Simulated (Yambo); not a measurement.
BSE-type run in Yambo on SiO₂ (space group Fd-3m, No. 227), at zero momentum.

Quantum ESPRESSO step (PBEsol, PseudoDojo standard norm-conserving files, scalar-relativistic):
```
&CONTROL
  calculation = 'nscf'
  pseudo_dir = './pseudo'
  outdir = './out'
/
&SYSTEM
  ibrav = 0
  nat = 6
  ntyp = 2
  ecutwfc = 84.0
  ecutrho = 336.0
  occupations = 'fixed'
  force_symmorphic = .true.
  nbnd = 57
/
&ELECTRONS
  conv_thr = 6.000000000000001e-09
  diago_full_acc = .true.
  diago_thr_init = 1e-08
/
ATOMIC_SPECIES
O 15.9990 O.upf
Si 28.0850 Si.upf
CELL_PARAMETERS angstrom
  0.000000000000   3.699365000000   3.699365000000
  3.699365000000   0.000000000000   3.699365000000
  3.699365000000   3.699365000000   0.000000000000
ATOMIC_POSITIONS crystal
O   0.625000000000   0.625000000000   0.125000000000
O   0.625000000000   0.125000000000   0.625000000000
O   0.625000000000   0.625000000000   0.625000000000
O   0.125000000000   0.625000000000   0.625000000000
Si   0.750000000000   0.750000000000   0.750000000000
Si   0.500000000000   0.500000000000   0.500000000000
K_POINTS automatic
8 8 8 0 0 0
```

Yambo input:
```
rim_cut
optics
bse
bss
dipoles
em1s
RandQpts= 1000000
RandGvec= 1 Ry
FFTGvecs= 40 Ry
Chimod= "HARTREE"
BSKmod= "SEX"
BSEmod= "resonant"
BSSmod= "hs"
BSENGexx= 15 Ry
BSENGBlk= 3 Ry
% BSEQptR
 1 | 1 |
%
% BSEBands
 9 | 17 |
%
% BEnRange
 0.0 | 10.6 | eV
%
% BDmRange
 0.15 | 0.15 | eV
%
BEnSteps= 212
% BLongDir
 1.0 | 0.0 | 0.0 |
%
BSHayTrs= -0.02
BSSNEig= 24
WRbsWF
% BndsRnXs
 1 | 53 |
%
NGsBlkXs= 3 Ry
% LongDrXs
 1.0 | 1.0 | 1.0 |
%
```

From the report:

The dimension is k points × valence × conduction bands = 512 × 8 × 1 = 4096.
```
  [SLEPC] Approach                          : Krylov-Schur
  [SLEPC] Number of requested eigenvalues   :  24
  [SLEPC] Number of eigenvalues        [NEV]:  24
   [K] Dimension                                    :   4096
   [K] Bands                                        :   9  17
   [K] Exchange res                                 : yes
   [K] Correlation res                              : yes
   [K] W interaction is bare                        : no
   [K] RL vectors exchange                          :   701
   [K] RL vectors correlation                       :   65
   [W] Matrix size                                  :   65
   [W] Bands                                        :    1   53
   [W] Coulomb Cutoff                               : none
   [W] Hxc Kernel                                   : HARTREE
```
Lowest eigenvalues (eV; in brackets the number of states within 2 meV): 4.38 (3), 5.15 (1), 5.16 (3), 5.18 (3), 5.28 (2), 5.28 (3). They depend on the mesh, which isn't converged; without a scissor they sit on the DFT energy scale.

Geometry of the Materials Project entry, not relaxed at this level.

This is not the ordinary phase of the substance.
